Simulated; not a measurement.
## MoS2 with Se replacing S: gradients before and after relaxing the atoms

Start: a supercell of MoS2 (space group P6_3/mmc) built from a structure deposited in the COD, with all atoms left at the host's positions.

```
Mo Se S
1.0
     9.50700    0.00000    0.00000
    -4.75350    8.23330    0.00000
     0.00000    0.00000   12.32400
Mo Se S
18 1 35
Direct
  0.11111 0.22222 0.25000
  0.11111 0.55556 0.25000
  0.11111 0.88889 0.25000
  0.44444 0.22222 0.25000
  0.44444 0.55556 0.25000
  0.44444 0.88889 0.25000
  0.77778 0.22222 0.25000
  0.77778 0.55556 0.25000
  0.77778 0.88889 0.25000
  0.22222 0.11111 0.75000
  0.22222 0.44444 0.75000
  0.22222 0.77778 0.75000
  0.55556 0.11111 0.75000
  0.55556 0.44444 0.75000
  0.55556 0.77778 0.75000
  0.88889 0.11111 0.75000
  0.88889 0.44444 0.75000
  0.88889 0.77778 0.75000
  0.11111 0.22222 0.62300
  0.11111 0.55556 0.62300
  0.11111 0.88889 0.62300
  0.44444 0.22222 0.62300
  0.44444 0.55556 0.62300
  0.44444 0.88889 0.62300
  0.77778 0.22222 0.62300
  0.77778 0.55556 0.62300
  0.77778 0.88889 0.62300
  0.22222 0.11111 0.12300
  0.22222 0.44444 0.12300
  0.22222 0.77778 0.12300
  0.55556 0.11111 0.12300
  0.55556 0.44444 0.12300
  0.55556 0.77778 0.12300
  0.88889 0.11111 0.12300
  0.88889 0.44444 0.12300
  0.88889 0.77778 0.12300
  0.11111 0.22222 0.87700
  0.11111 0.55556 0.87700
  0.11111 0.88889 0.87700
  0.44444 0.22222 0.87700
  0.44444 0.55556 0.87700
  0.44444 0.88889 0.87700
  0.77778 0.22222 0.87700
  0.77778 0.55556 0.87700
  0.77778 0.88889 0.87700
  0.22222 0.11111 0.37700
  0.22222 0.44444 0.37700
  0.22222 0.77778 0.37700
  0.55556 0.11111 0.37700
  0.55556 0.44444 0.37700
  0.55556 0.77778 0.37700
  0.88889 0.11111 0.37700
  0.88889 0.44444 0.37700
  0.88889 0.77778 0.37700
```

Atoms are numbered from 1 in the order listed; like atoms form one site, named after its first atom.

Method: Kohn–Sham DFT, PBE, plane waves and PAW, scalar-relativistic, 420 eV cutoff, Γ-centred 3×3×2 k-points, Fermi–Dirac smearing 0.01 eV.

The largest force at the start is 2.9 eV/Å. Relaxing the ions at fixed cell moves them by 0.150 Å at most (atom 19, Se) and 0.024 Å rms.

```
site  atom  moved (Å)             first shell before              first shell after  V_zz before (10²¹ V/m²)  η before
 Mo1     1      0.004                  6 S at 2.41 Å                  6 S at 2.41 Å                    -7.53      0.00
 Mo2     2      0.006                  6 S at 2.41 Å             6 S at 2.40–2.41 Å                    -7.53      0.00
 Mo6     6      0.005                  6 S at 2.41 Å                  6 S at 2.41 Å                    -7.55      0.00
Mo10    10      0.020  5 S at 2.41 Å, 1 Se at 2.41 Å  5 S at 2.40 Å, 1 Se at 2.53 Å                    -8.01      0.03
Mo12    12      0.018                  6 S at 2.41 Å             6 S at 2.40–2.41 Å                    -7.53      0.02
Mo14    14      0.013                  6 S at 2.41 Å             6 S at 2.40–2.41 Å                    -7.47      0.01
  Se    19      0.150                 3 Mo at 2.41 Å                 3 Mo at 2.53 Å                   -13.11      0.00
 S37    37      0.024                 3 Mo at 2.41 Å                 3 Mo at 2.40 Å                    -5.06      0.00
 S38    38      0.011                 3 Mo at 2.41 Å            3 Mo at 2.40–2.41 Å                    -5.18      0.05
 S42    42      0.015                 3 Mo at 2.41 Å                 3 Mo at 2.41 Å                    -5.30      0.00
```

Question: How do the gradients change?

Answer: 

| site | atom | V_zz after | η after | change of V_zz |
| --- | --- | --- | --- | --- |
| Mo1 | 1 | -7.63 | 0.00 | -0.10 |
| Mo2 | 2 | -7.62 | 0.00 | -0.09 |
| Mo6 | 6 | -7.65 | 0.00 | -0.10 |
| Mo10 | 10 | -7.33 | 0.05 | +0.68 |
| Mo12 | 12 | -7.61 | 0.06 | -0.08 |
| Mo14 | 14 | -7.53 | 0.05 | -0.06 |
| Se | 19 | -8.13 | 0.00 | +4.98 |
| S37 | 37 | -5.50 | 0.00 | -0.44 |
| S38 | 38 | -5.19 | 0.06 | -0.01 |
| S42 | 42 | -5.26 | 0.00 | +0.04 |

The largest change of V_zz is on Se, from -13.11 to -8.13. In per cent, |V_zz| changes by -8 to +1 on Mo, -38 on Se, -1 to +9 on S (all sites that start above 0.5). The table leaves out 11 of the 21 sites, with |V_zz| up to 7.65; their tensors move by 0.10 at most along any direction. The statements above cover all sites. The host's own positions weren't relaxed first, so part of the change far from the defect can be the host's relaxation.

The defect repeats with the cell of 54 atoms, so it feels its images: sites between two images don't show the values beside a lone defect, and zeros or small values of η there can come from the images' arrangement. Mo and S carry a gradient in the pure host already, so the values there aren't the defect's effect alone. Without spin–orbit coupling (the program notes it for Mo) the gradients can shift by some per cent, and by up to a factor of two, as the program warns.
Before: The neighbours have not yet relaxed around the defect (largest force 2.9 eV/Å), so a real crystal will differ.
After: The relaxation keeps the site symmetry 3m of the start, so the impurity can move only along its axis; a start off the site could end lower.

Run times: of two timed runs behind this (inputs of 54 atoms), the shorter needed 34 s of wall time and the longer 2.2 min, on 4 threads of AMD EPYC 9R45 (Zen 5). Launch command: `dft run input.yaml --threads 4 --pin off --max-ram 8192MiB --backend cpu --events-out ev --progress --plain --runs-dir out`. The machines were shared with other jobs. The program was a development build.
